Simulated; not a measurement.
# Polymorphs of Ti2NO

Theory: DFT PBE, scalar-relativistic, plane waves, PAW. Settings: cutoff 420 eV, Γ-centred meshes spaced at most about 0.3 Å⁻¹, and about 0.25 Å⁻¹ or finer for metals (2π included), Gaussian smearing. Spin is collinear in cells that carry moments; the others ran without spin or lost their moments.

Energies over the elements count from the elements' standard structures at the same level (N₂, O₂ as molecules), with no fitted energy shifts.

Temperature and zero-point effects are left out. The comparison covers the computed candidates alone. In R-3m, P4/mmm an odd number of electrons in the primitive cell allows no gap without spin; a larger cell or a magnetic state could open one. The magnetic state reached may not be the lowest.

Invented guesses were relaxed alike, and ends that match in structure, energy and magnetic state were merged. ΔE counts from the first row. Coordination counts N or O atoms around Ti (for each partner element, those within 1.25 times its shortest distance or 1.15 times the sum of covalent radii, where it is the nearest in units of that sum or under 1.3). The ends were matched against large subsets of the Crystallography Open Database and the Materials Project, so a missing match doesn't prove that a structure is unreported.

| # | reached from | type and space group | atoms | Å³/atom | coordination | ΔE (meV/atom) | gap on mesh (eV) | moments | in databases |
| --- | --- | --- | --- | --- | --- | --- | --- | --- | --- |
| 1 | N and O ordered on rock salt sites | R-3m (No. 166) | 4 | 9.8 | Ti 6 | 0 | 0.00 | none | no match |
| 2 | N and O ordered on rock salt sites | P4/mmm (No. 123) | 4 | 9.7 | Ti 6 | 89 | 0.00 | none | no match |
| 3 | N and O ordered on tungsten carbide sites | P-6m2 (No. 187) | 4 | 9.8 | Ti 6 | 153 | 0.00 | parallel, 0.2 μB | no match |

The lowest: Space group R-3m (No. 166), trigonal, a = 3.020 Å, c = 14.936 Å. Ti has 3 N at 2.06 Å, 3 O at 2.23 Å and 3 Ti at 2.81 Å; around N lie 6 Ti at 2.06 Å; O has 6 Ti at 2.23 Å. Its energy over the elements is −2.11 eV/atom. It lies below the elements, which doesn't yet make it stable against other compounds or structures. An observed structure of this formula, if there is one, may be missing.

```cif
data_structure
_symmetry_space_group_name_H-M 'R-3m:H'
_symmetry_Int_Tables_number 166
_cell_length_a 3.0200
_cell_length_b 3.0200
_cell_length_c 14.9356
_cell_angle_alpha 90.000
_cell_angle_beta 90.000
_cell_angle_gamma 120.000
_cell_volume 117.97
loop_
_atom_site_label
_atom_site_type_symbol
_atom_site_symmetry_multiplicity
_atom_site_Wyckoff_symbol
_atom_site_fract_x
_atom_site_fract_y
_atom_site_fract_z
_atom_site_occupancy
Ti1 Ti 6 c 0.33333 0.66667 0.90715 1
N1 N 3 b 0.66667 0.33333 0.83333 1
O1 O 3 a 0.00000 0.00000 0.00000 1
```

The second: Space group P4/mmm (No. 123), tetragonal, a = 3.014 Å, c = 4.262 Å. Ti on its first site has 2 O at 2.13 Å and 4 N at 2.13 Å; Ti on its second site has 2 N at 2.13 Å and 4 O at 2.13 Å; N is surrounded by 6 Ti at 2.13 Å; O is surrounded by 6 Ti at 2.13 Å. Counting N or O atoms around Ti, the first and the second both have Ti 6. Cells relaxed within their symmetry can be saddle points. Some structure types and database cells were kept out of the candidates from the start, so a known form may be missing.
